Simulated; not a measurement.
**Energy ranking of YN2O structures**

All numbers below come from DFT PBE, scalar-relativistic, plane waves, PAW. All cells share a 420 eV cutoff and Γ-centred k meshes spaced at most about 0.3 Å⁻¹ (about 0.25 or finer for metals, 2π included). Spin is collinear in cells that carry moments; the others ran without spin or lost their moments.

The zero of energy is the elements' standard structures at the same level (N₂, O₂ as molecules); no fitted shifts are applied.

Temperature and zero-point effects are left out. The comparison covers the computed candidates alone. The k mesh leaves some 4 meV/atom of noise in the energy of each metallic cell. In P4/mmm at 15.4 Å³/atom, R-3m an odd number of electrons in the primitive cell allows no gap without spin; a larger cell or a magnetic state could open one. A magnetic state wasn't ruled out in cells without spin, among them P4/mmm at 15.4 Å³/atom, R-3m. The magnetic state reached may not be the lowest.

Invented guesses were relaxed alike, and ends that match in structure, energy and magnetic state were merged. ΔE counts from the first row. Coordination counts N or O atoms around Y (for each partner element, those within 1.25 times its shortest distance or 1.15 times the sum of covalent radii, where it is the nearest in units of that sum or under 1.3; a plus sign parts groups by distance over the sum of covalent radii). The ends were matched against large subsets of the Crystallography Open Database and the Materials Project, so a missing match doesn't prove that a structure is unreported.

| # | reached from | type and space group | atoms | Å³/atom | coordination | ΔE (meV/atom) | gap on mesh (eV) | moments | in databases |
| --- | --- | --- | --- | --- | --- | --- | --- | --- | --- |
| 1 | Tb2CuAg type (P4/mmm) | P4/mmm (No. 123) | 4 | 15.4 | Y 2+8 | 0 | 0.00 | none | no match |
| 2 | MnCN2 type (R-3m) | R-3m (No. 166) | 4 | 14.9 | Y 6+6 | 877 | 0.00 | none | no match |
| 3 | GaFeNi2 type (P4/mmm) | P4/mmm (No. 123) | 4 | 11.2 | Y 4+8 | 885 | 0.00 | parallel, 0.3 μB | no match |
| 4 | Na2MgPb type (P6_3/mmc) | P6_3/mmc (No. 194) | 8 | 15.1 | Y 3+6 | 1343 | 0.00 | parallel, 2.1 μB | no match |
| 5 | NaLaSe2 type (P4/mmm) | P4/mmm (No. 123) | 4 | 12.9 | Y 6+8 | 1393 | 0.00 | parallel, 0.6 μB, with smaller opposite ones on O | no match |

The lowest: Space group P4/mmm (No. 123), tetragonal, a = 3.833 Å, c = 4.192 Å. Y is surrounded by 2 O at 2.10 Å and 8 N at 2.78 Å; around N lie 1 N at 1.20 Å and 4 Y at 2.78 Å; around O lie 2 Y at 2.10 Å. Its energy over the elements is −0.69 eV/atom. It lies below the elements, which doesn't yet make it stable against other compounds or structures. An observed structure of this formula, if there is one, may be missing.

```xyz
4
Lattice="3.8331 0.0000 0.0000 0.0000 3.8331 0.0000 0.0000 0.0000 4.1924" Properties=species:S:1:pos:R:3 pbc="T T T"
Y     0.0000    0.0000    0.0000
N     1.9166    1.9166    0.5994
N     1.9166    1.9166    3.5931
O     0.0000    0.0000    2.0962
```

The second: Space group R-3m (No. 166), trigonal, a = 3.708 Å, c = 14.993 Å. Y is surrounded by 6 N at 2.39 Å; N has 1 O at 1.44 Å and 3 Y at 2.39 Å; O has 2 N at 1.44 Å. The first holds N–N pairs (shortest 1.20 Å); in the second the shortest N–N distance is 2.87 Å. Cells relaxed within their symmetry can be saddle points. Some types were kept out of the candidates beforehand, so the set may lack a known form.
